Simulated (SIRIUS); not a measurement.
Set-up for a self-consistent single point of TiO2 (I4_1/amd, 12 atoms in the cell; from Materials Project mp-390, changed as shown).

```
CELL_PARAMETERS angstrom
      3.70689     0.00000     0.00000
      0.00000     3.70689     0.00000
      0.00000     0.00000     9.42272
ATOMIC_POSITIONS crystal
  Ti 0.00000 0.00000 0.00000
  Ti 0.00000 0.50000 0.25000
  Ti 0.50000 0.50000 0.50000
  Ti 0.50000 0.00000 0.75000
  O  0.00000 0.50000 0.45715
  O  0.00000 0.00000 0.20715
  O  0.50000 0.50000 0.29285
  O  0.00000 0.50000 0.04285
  O  0.50000 0.00000 0.95715
  O  0.50000 0.50000 0.70715
  O  0.00000 0.00000 0.79285
  O  0.50000 0.00000 0.54285
```

All values come from this method and carry its errors: PBE, GBRV PBE ultrasoft pseudopotentials (plane waves; SIRIUS).

SIRIUS settings:

parameters.ngridk: 6 6 2
parameters.xc_functionals: [XC_GGA_X_PBE, XC_GGA_C_PBE]
parameters.gk_cutoff: 6.325 1/bohr
parameters.pw_cutoff: 14.143 1/bohr
parameters.smearing: fermi_dirac
parameters.smearing_width: 0.000367493 Ha
potentials: GBRV PBE ultrasoft pseudopotentials
parameters.electronic_structure_method: pseudopotential
parameters.num_bands: 58
parameters.num_mag_dims: 0
parameters.num_dft_iter: 100
parameters.energy_tol: 1e-07 Ha
parameters.density_tol: 1e-06
mixer.type: anderson
mixer.beta: 0.3
mixer.use_hartree: false

Results:

Number of valence electrons: 96
Number of bands: 58
Number of k-points after the program's reduction: 20
Number of plane waves (most at a k-point): 3764
Number of SCF iterations: 32
FFT grid: 36 × 36 × 90
Free energy E − TS: -10025.8656 eV
Gap on the k-point mesh: 2.33 eV
Pressure: 19.11 GPa
Largest force (vector length): 0.425 eV/Å

Forces (eV/Å):
```
atom     Fx     Fy      Fz
----  -----  -----  ------
Ti1   0.000  0.000   0.000
Ti2   0.000  0.000   0.000
Ti3   0.000  0.000   0.000
Ti4   0.000  0.000   0.000
O5    0.000  0.000   0.425
O6    0.000  0.000   0.425
O7    0.000  0.000  -0.425
O8    0.000  0.000  -0.425
O9    0.000  0.000   0.425
O10   0.000  0.000   0.425
O11   0.000  0.000  -0.425
O12   0.000  0.000  -0.425
```

Stress (GPa, positive for compression):
```
18.87   0.00   0.00
 0.00  18.87   0.00
 0.00   0.00  19.58
```

Gaps are taken between levels on the mesh.

For comparison: a first run was changed to give this one (lattice scaled by 0.98), and from it to this one the free energy goes up by 46.9 meV/atom, the pressure goes from 3.85 to 19.11 GPa, the largest force goes from 0.058 to 0.425 eV/Å and the gap on the mesh goes from 2.192 to 2.332 eV.

The structure comes from a collection of computed structures, made at another level of theory; the collection holds predicted forms beside known ones.

Cost on one core: about 110 core-seconds (a rough figure).
